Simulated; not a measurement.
According to the unnamed program at the r²SCAN level (PAW), CsGeI3 in the trigonal phase (R3m; I on 9b, Cs on 3a, Ge on 3a) relaxes to a = 8.435 Å, c = 10.767 Å. Cs has 12 nearest neighbours from 4.22 Å (cuboctahedral). Against the elements it lies at -0.94 eV/atom, with no fitted shifts.

The Kohn–Sham gap is 1.10 eV (direct). The valence maximum lies at T and the conduction minimum at T. The electron mass is 0.11, 0.54, 0.54 mₑ (principal values). The hole mass is 0.12, 0.19, 0.19 mₑ (principal values).

The bulk modulus is 9.5 GPa. Bader charges are I -0.52, Cs +0.87, Ge +0.71 e.

The workflow started from an entry of the Crystallography Open Database (COD, 293 K). Whether it is the stable phase at ambient conditions was not checked. The r²SCAN relaxation kept the symmetry of its start; whether a distortion lowers the energy is not shown. The references are the lowest solids computed at this level, not always the standard phases. Scalar-relativistic: spin–orbit coupling is off unless named, which matters more the heavier the elements.

Potentials: the later of the program's two PAW sets.
